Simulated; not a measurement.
HfC (rock salt), relaxed and computed with several functionals (plane waves, PAW).

```csv
functional,a (Å),ΔH_f (eV/atom),B₀ by P(V) fit (GPa),K_Hill (GPa),G_Hill (GPa),"highest Γ mode, no LO–TO term (cm⁻¹)",Θ_D (K)
r²SCAN,4.641,-1.08,244,245,195,422,555
LDA,4.572,-1.01,261,262,198,464,556
PBEsol,4.607,-0.99,248,249,191,455,548
PBE,4.651,-0.92,233,234,182,430,537
```

All cells were relaxed under the symmetry of their starts (and spin orders); stability against distortions was not tested throughout. Rows with no word on spin ran without spin polarisation. Spin–orbit coupling is left out wherever it is not named.

Potentials: the later of the program's two PAW sets.

The program is a plane-wave DFT code.

Formation energies count from the lowest solids of the elements computed at the same level, not from gases.
